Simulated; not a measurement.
ZrS:
Space group P4/nmm, origin choice 1 (No. 129); a = b = 3.601 Å, c = 5.556 Å, α = β = γ = 90.00°

```csv
atom,site,symmetry,x,y,z
Zr,2c,4mm,0.5000,0.0000,0.1861
S,2c,4mm,0.0000,0.5000,0.2961
```

Relaxed with r²SCAN.

Task: Which orbitals make up the states near the Fermi level in plane-wave PAW r²SCAN?

Result: Within 0.5 eV of the Fermi level: Zr 4d 83 %, S 3p 9 %, outside the projected shells 5 %. Projections are on Löwdin-orthogonalised atomic valence shells; empty p or d shells of many metals are not among them.

Task: Tabulate the density of states.

Result: States/eV per cell of 4 atoms, in 0.25 eV bins, energy from the Fermi level.

```
E (eV)  total  Zr 4d  S 3p  Zr 5s
------  -----  -----  ----  -----
-7.85    0.31   0.06  0.19   0.05
-7.60    1.01   0.21  0.64   0.13
-7.35    2.33   0.50  1.52   0.24
-7.10    3.61   0.76  2.44   0.30
-6.85    3.59   0.63  2.57   0.26
-6.60    2.67   0.43  1.99   0.15
-6.35    1.12   0.19  0.81   0.06
-6.10    1.27   0.23  0.91   0.07
-5.85    3.64   0.86  2.52   0.14
-5.60    6.30   1.74  4.28   0.12
-5.35    4.88   1.21  3.47   0.06
-5.10    5.19   1.10  3.88   0.04
-4.85    5.46   0.99  4.25   0.03
-4.60    3.06   0.61  2.31   0.03
-4.35    1.63   0.34  1.22   0.01
-4.10    0.99   0.20  0.75   0.01
-3.85    0.66   0.11  0.52   0.00
-3.60    0.24   0.03  0.21   0.00
-3.35    0.03   0.00  0.03   0.00
-3.10    0.05   0.04  0.00   0.00
-2.85    0.11   0.09  0.02   0.00
-2.60    0.46   0.38  0.05   0.00
-2.35    0.97   0.83  0.08   0.01
-2.10    1.41   1.22  0.11   0.02
-1.85    1.68   1.45  0.15   0.02
-1.60    1.59   1.33  0.17   0.02
-1.35    1.54   1.26  0.19   0.02
-1.10    1.30   1.04  0.17   0.03
-0.85    1.17   0.92  0.15   0.03
-0.60    1.28   1.02  0.15   0.03
-0.35    2.15   1.77  0.19   0.04
-0.10    2.51   2.10  0.21   0.05
0.15     2.44   2.02  0.21   0.06
0.40     1.85   1.52  0.16   0.04
0.65     2.19   1.78  0.21   0.06
0.90     2.45   2.00  0.21   0.06
1.15     3.26   2.67  0.24   0.09
1.40     3.38   2.81  0.22   0.08
1.65     5.11   4.04  0.35   0.16
1.90     5.37   4.23  0.34   0.21
2.15     4.13   3.27  0.30   0.14
2.40     3.39   2.62  0.26   0.15
2.65     3.61   2.82  0.30   0.13
2.90     3.92   2.99  0.33   0.16
```

The workflow started from a Materials Project entry (that database holds measured and hypothetical structures alike); the Crystallography Open Database files this formula in space group No. 129, but the cells were not matched. Its standing as an ambient phase is unchecked. The r²SCAN relaxation kept the symmetry of its start; whether a distortion lowers the energy is not shown. No spin polarisation was allowed. Spin–orbit coupling is left out wherever it is not named.

Potentials: the earlier of the program's two PAW sets.
